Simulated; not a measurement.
Input file for the program:

Input:
```yaml
crystal:
  lattice:
    - [0.0, 3.0977403159, 3.0977403159]
    - [3.0977403159, 0.0, 3.0977403159]
    - [3.0977403159, 3.0977403159, 0.0]
  atoms:
    - { symbol: Ba, position: [0.0, 0.0, 0.0] }
    - { symbol: F, position: [0.25, 0.25, 0.25] }
    - { symbol: F, position: [0.75, 0.75, 0.75] }
kpoints:
  mp_grid: { grid: [8, 8, 8] }
hamiltonian:
  xc: r2scan
  pseudopotentials: { kind: paw }
scf:
  occupations: { method: gaussian, width: 0.01 }
relax:
  f_tol: 0.01
  max_steps: 60
  cell: { stress_tol: 0.015 }
output: { eigenvalues: true }
```

Output (shortened):

```
Pseudopotential: Ba, paw, valence charge 10
Pseudopotential: F, paw, valence charge 7
Functional definition: r2SCAN
Crystal: 3 atoms, lattice volume = 59.452 Å³
Basis set: ecut = 500 eV, 1459 PW (Γ), exchange–correlation on 128×128×128 points (64 copies of the dense FFT grid, shifted against one another)
Bands: 16, of which v1, the nominal top of the filled ones, is band 12 counted from 1 (11 counted from 0)
Symmetry: 48 space group operations
Space group: Fm-3m (ITA 225), of the structure as read, at distance tolerance 3.9e-5 Å
k-points: 29 of 512
SCF iter   1: F=—  HF=-7590.636920 eV  |F-HF|=—  |Δ(HF+E_count)|=         —  Δρ=9.03e-3  dr2=5.17e-2  dr2_τ=6.28e-2  ethr=1.77e-3  ⟨swp⟩=8.0  Hψ=3318  notcnv=0
preconditioner: auto → none
SCF iter   2: F=—  HF=-7590.724072 eV  |F-HF|=—  |Δ(HF+E_count)|=   8.72e-2  Δρ=6.55e-3  dr2=9.46e-3  dr2_τ=2.27e-3  ethr=2.15e-4  ⟨swp⟩=3.0  Hψ=1246  notcnv=0
SCF iter   3: F=—  HF=-7590.721780 eV  |F-HF|=—  |Δ(HF+E_count)|=   2.29e-3  Δρ=1.66e-3  dr2=7.18e-4  dr2_τ=1.56e-4  ethr=3.94e-5  ⟨swp⟩=2.7  Hψ=898  notcnv=0
SCF iter   4: F=—  HF=-7590.721725 eV  |F-HF|=—  |Δ(HF+E_count)|=   5.49e-5  Δρ=3.53e-4  dr2=2.15e-5  dr2_τ=5.74e-6  ethr=2.99e-6  ⟨swp⟩=2.9  Hψ=887  notcnv=0
SCF iter   5: F=—  HF=-7590.721737 eV  |F-HF|=—  |Δ(HF+E_count)|=   1.17e-5  Δρ=2.87e-5  dr2=2.72e-7  dr2_τ=4.21e-8  ethr=8.94e-8  ⟨swp⟩=2.0  Hψ=812  notcnv=0
SCF iter   6: F=-7590.721737 eV  HF=-7590.721737 eV  |F-HF|=1.28e-9  |Δ(HF+E_count)|=   3.65e-7  Δρ=3.15e-6  dr2=3.23e-9  dr2_τ=4.38e-10  ethr=4.17e-10  ⟨swp⟩=5.7  Hψ=2429  notcnv=0
SCF 1 converged in 6 iterations: F = -7590.721737 eV  dr2 = 3.23e-9
relax step   1: F+E_penalty+E_count = -7590.72173694 eV  Δ(F+E_penalty+E_count) = +0.000e0 eV  max|allowed force component| = 5.397e-18 eV/Å  Δτ_max = 0.0000 Å  P = -0.022 GPa  Ω = 59.452 Å³  (6 SCF iters, dr2 threshold 1.00e-7 eV, accepted)
Crystal: 3 atoms, lattice volume = 59.406 Å³
iter 1 solved again at ethr=6.48e-9 eV; its pass at ethr=3.10e-3 eV (dr2=1.55e-6 eV) is discarded
SCF iter   1: F=—  HF=-7590.721743 eV  |F-HF|=—  |Δ(HF+E_count)|=         —  Δρ=4.72e-5  dr2=1.93e-6  dr2_τ=7.58e-6  ethr=6.48e-9  ⟨swp⟩=2.0  Hψ=3339  notcnv=0
preconditioner: auto → none
SCF iter   2: F=—  HF=-7590.721755 eV  |F-HF|=—  |Δ(HF+E_count)|=   1.25e-5  Δρ=4.30e-5  dr2=6.07e-7  dr2_τ=8.06e-8  ethr=6.48e-9  ⟨swp⟩=2.0  Hψ=812  notcnv=0
SCF iter   3: F=—  HF=-7590.721755 eV  |F-HF|=—  |Δ(HF+E_count)|=   8.00e-8  Δρ=9.88e-6  dr2=5.89e-8  dr2_τ=4.96e-9  ethr=2.53e-9  ⟨swp⟩=2.0  Hψ=638  notcnv=0
SCF iter   4: F=—  HF=-7590.721755 eV  |F-HF|=—  |Δ(HF+E_count)|=   3.49e-8  Δρ=2.45e-6  dr2=3.00e-9  dr2_τ=1.93e-10  ethr=2.46e-10  ⟨swp⟩=2.4  Hψ=713  notcnv=0
SCF iter   5: F=-7590.721755 eV  HF=-7590.721755 eV  |F-HF|=2.73e-11  |Δ(HF+E_count)|=   4.03e-9  Δρ=2.29e-7  dr2=2.32e-11  dr2_τ=3.94e-12  ethr=4.99e-12  ⟨swp⟩=4.2  Hψ=1749  notcnv=0
SCF 2 converged in 5 iterations: F = -7590.721755 eV  dr2 = 2.32e-11
relax step   2: F+E_penalty+E_count = -7590.72175509 eV  Δ(F+E_penalty+E_count) = -1.815e-5 eV  max|allowed force component| = 3.778e-17 eV/Å  Δτ_max = 0.0000 Å  P = +0.025 GPa  Ω = 59.406 Å³  energy of the carried Pulay correction = +1.862e-5 eV  (5 SCF …
Crystal: 3 atoms, lattice volume = 59.430 Å³
iter 1 solved again at ethr=1.99e-9 eV; its pass at ethr=3.10e-3 eV (dr2=4.77e-7 eV) is discarded
SCF iter   1: F=—  HF=-7590.721744 eV  |F-HF|=—  |Δ(HF+E_count)|=         —  Δρ=2.62e-5  dr2=5.89e-7  dr2_τ=2.14e-6  ethr=1.99e-9  ⟨swp⟩=2.0  Hψ=3339  notcnv=0
preconditioner: auto → none
SCF iter   2: F=—  HF=-7590.721747 eV  |F-HF|=—  |Δ(HF+E_count)|=   3.58e-6  Δρ=2.37e-5  dr2=1.87e-7  dr2_τ=2.45e-8  ethr=1.99e-9  ⟨swp⟩=2.0  Hψ=812  notcnv=0
SCF iter   3: F=—  HF=-7590.721747 eV  |F-HF|=—  |Δ(HF+E_count)|=   2.64e-8  Δρ=5.26e-6  dr2=1.76e-8  dr2_τ=1.38e-9  ethr=7.78e-10  ⟨swp⟩=2.0  Hψ=637  notcnv=0
SCF iter   4: F=—  HF=-7590.721747 eV  |F-HF|=—  |Δ(HF+E_count)|=   1.02e-8  Δρ=1.28e-6  dr2=8.44e-10  dr2_τ=5.15e-11  ethr=7.32e-11  ⟨swp⟩=2.4  Hψ=713  notcnv=0
SCF iter   5: F=—  HF=-7590.721747 eV  |F-HF|=—  |Δ(HF+E_count)|=   1.12e-9  Δρ=1.18e-7  dr2=6.71e-12  dr2_τ=1.06e-12  ethr=3.51e-12  ⟨swp⟩=2.3  Hψ=734  notcnv=0
SCF iter   6: F=-7590.721747 eV  HF=-7590.721747 eV  |F-HF|=4.55e-12  |Δ(HF+E_count)|=  1.36e-11  Δρ=1.57e-8  dr2=9.27e-14  dr2_τ=1.08e-14  ethr=1.00e-12  ⟨swp⟩=5.0  Hψ=1924  notcnv=0
SCF 3 converged in 6 iterations: F = -7590.721747 eV  dr2 = 9.27e-14
relax step   3: F+E_penalty+E_count = -7590.72174708 eV  Δ(F+E_penalty+E_count) = -1.014e-5 eV  max|allowed force component| = 1.850e-17 eV/Å  Δτ_max = 0.0000 Å  P = +0.000 GPa  Ω = 59.430 Å³  energy of the carried Pulay correction = +8.681e-6 eV  (6 SCF iters, accepted)
Crystal: 3 atoms, lattice volume = 59.430 Å³
iter 1 solved again at ethr=5.07e-7 eV; its pass at ethr=3.10e-3 eV (dr2=1.22e-4 eV) is discarded
SCF iter   1: F=—  HF=-7590.721747 eV  |F-HF|=—  |Δ(HF+E_count)|=         —  Δρ=1.89e-6  dr2=1.50e-9  dr2_τ=1.11e-10  ethr=5.07e-7  ⟨swp⟩=2.8  Hψ=4453  notcnv=0
preconditioner: auto → none
SCF iter   2: F=—  HF=-7590.721747 eV  |F-HF|=—  |Δ(HF+E_count)|=   4.63e-8  Δρ=2.88e-6  dr2=3.27e-9  dr2_τ=3.11e-10  ethr=6.24e-12  ⟨swp⟩=3.1  Hψ=1167  notcnv=0
SCF iter   3: F=—  HF=-7590.721747 eV  |F-HF|=—  |Δ(HF+E_count)|=  8.02e-10  Δρ=1.13e-6  dr2=5.26e-10  dr2_τ=3.92e-11  ethr=6.24e-12  ⟨swp⟩=2.0  Hψ=637  notcnv=0
SCF iter   4: F=—  HF=-7590.721747 eV  |F-HF|=—  |Δ(HF+E_count)|=  1.20e-10  Δρ=5.08e-7  dr2=1.09e-10  dr2_τ=8.03e-12  ethr=2.19e-12  ⟨swp⟩=2.1  Hψ=592  notcnv=0
SCF iter   5: F=—  HF=-7590.721747 eV  |F-HF|=—  |Δ(HF+E_count)|=  1.64e-11  Δρ=3.69e-7  dr2=5.74e-11  dr2_τ=4.21e-12  ethr=1.00e-12  ⟨swp⟩=1.0  Hψ=464  notcnv=0
SCF iter   6: F=—  HF=-7590.721747 eV  |F-HF|=—  |Δ(HF+E_count)|=  1.82e-12  Δρ=2.09e-7  dr2=1.87e-11  dr2_τ=1.36e-12  ethr=1.00e-12  ⟨swp⟩=1.0  Hψ=464  notcnv=0
SCF iter   7: F=—  HF=-7590.721747 eV  |F-HF|=—  |Δ(HF+E_count)|=  1.36e-11  Δρ=9.65e-8  dr2=3.96e-12  dr2_τ=2.87e-13  ethr=1.00e-12  ⟨swp⟩=1.0  Hψ=464  notcnv=0
SCF iter   8: F=-7590.721747 eV  HF=-7590.721747 eV  |F-HF|=0.00e0  |Δ(HF+E_count)|=  4.55e-12  Δρ=3.49e-8  dr2=5.14e-13  dr2_τ=3.68e-14  ethr=1.00e-12  ⟨swp⟩=5.0  Hψ=1777  notcnv=0
SCF 4 converged in 8 iterations: F = -7590.721747 eV  dr2 = 5.14e-13
relax step   4: F+E_penalty+E_count = -7590.72174708 eV  Δ(F+E_penalty+E_count) = +1.819e-12 eV  max|allowed force component| = 1.696e-17 eV/Å  Δτ_max = 0.0000 Å  P = +0.000 GPa  Ω = 59.430 Å³  stress off target by 2.04e-4 GPa  SCF on the basis re-selected at …
basis re-selected at this cell: Δ(F+E_penalty+E_count) = +1.819e-12 eV, ΔP = +0.000 GPa vs the last step
the relaxation is at rest under the 48 symmetry operations that the run kept from its start: a minimum is not shown …
SCF converged after 8 iterations
Stability not checked: this state was not tested for a lower state beside it, because too few of the mixer's solves of this state at the end of the SCF gave a …
Free energy (F): -7590.721747 eV
Harris-Foulkes:  -7590.721747 eV  (|F-HF|=0.00e0)
Internal energy: -7590.721747 eV  (E = F + TS)
E sigma→0 (E₀):  -7590.721747 eV
Fermi energy:    6.340026 eV
--- Per-component energies (eV) ---
  E_band       = -119.447000
  E_kinetic    = 587.069427
  E_local      = -1551.672615  (includes V_loc(G=0)·N_el)
  E_nonlocal   = 201.013652
  E_hartree    = 588.312904
  E_xc         = -317.995558
  E_vxc        = -383.568737  (∫ρ·V_xc dr)
  E_paw        = -5657.272041  (= ΣΔE_a)
  E_vpaw       = -173.606482  (= ΣTr[D̂ρ^β])
  E_aug_tail   = 0.002085  (compensation charges beyond the density's cutoff)
  E_vtau       = 24.689832  (kinetic-family band-sum trace: ∫τ·v_τ [+ j·A + Jᵃ·Aᵃ] dr)
  E_ewald      = -1440.187232
  E_core_change = 0.007633  (= ΣΔE_core)
  E_smearing   =  0.000000  (= −TS)
  E_closure    = 0.000000  (closes the sum)
  Σ components = -7590.721747   (vs F -7590.721747, Δ=0.00e0)
  [band-id]    e_kinetic+e_local+e_nonlocal+2·e_hartree+e_vxc+e_vpaw+e_augmentation_tail+e_vtau = -119.447030   (vs E_band -119.447000, Δ=-2.98e-5)
--- Forces (eV/Å), atoms counted from 1 ---
  atom   1  Ba     0.00000000     0.00000000     0.00000000
  atom   2  F      0.00000000     0.00000000     0.00000000
  atom   3  F      0.00000000     0.00000000     0.00000000
  max |Σ_I F_I| component: 1.16e-17 eV/Å
--- Stress (GPa, compression-positive) ---
        0.000204       0.000000       0.000000
        0.000000       0.000204       0.000000
        0.000000       0.000000       0.000204
  P = ⅓ Tr σ = 0.0002 GPa (0.002 kbar)
--- Band table (eV; the first three rows and the last of 29) ---
  k-point 0: bands = ["-20.8936", "-17.4611", "-17.2979", "-5.2472", "-5.2472", "-5.2472", "1.1639", "1.1639", "1.1639", "2.5314", "2.5314", "2.5314", "10.0466", "12.6208", "12.6208", "14.9755"]
  k-point 1: bands = ["-20.8567", "-17.4749", "-17.3427", "-5.2777", "-5.2726", "-5.2726", "1.2286", "1.2286", "1.3241", "2.4314", "2.5133", "2.5133", "10.3890", "12.5950", "12.5950", "14.7647"]
  k-point 2: bands = ["-20.7629", "-17.5278", "-17.4363", "-5.3443", "-5.3321", "-5.3321", "1.3781", "1.3781", "1.7105", "2.2261", "2.4781", "2.4781", "11.1698", "12.5595", "12.5595", "14.2499"]
  k-point 28: bands = ["-20.5147", "-17.6678", "-17.6678", "-5.6711", "-5.3715", "-5.3715", "1.4380", "2.0500", "2.2893", "2.2893", "2.3291", "2.4092", "10.6566", "13.1665", "13.4288", "13.4288"]
--- Relaxed structure (3 steps of the walk, 2 accepted, 1 SCFs on fresh bases) ---
  F+E_penalty+E_count = -7590.72174708 eV   max|allowed force component| = 1.696e-17 eV/Å   (the final SCF, on the basis selected at the relaxed cell)
  cell:  # Å, volume = 59.4303 Å³
    - [0.0, 3.097367467276014, 3.097367467276014]
    - [3.097367467276014, 0.0, 3.097367467276014]
    - [3.097367467276014, 3.097367467276014, 0.0]
  atoms:
    - { symbol: Ba, position: [0.0, 0.0, 0.0] }
    - { symbol: F, position: [0.24999999999999997, 0.24999999999999997, 0.24999999999999997] }
    - { symbol: F, position: [0.75, 0.75, 0.75] }
```

Cost: about 21 core-seconds (a rough figure) on shared cores.

The r²SCAN relaxation kept the symmetry of its start. Spin–orbit coupling is left out wherever it is not named.

Potentials: the later of the program's two PAW sets.

The program is a plane-wave DFT code.
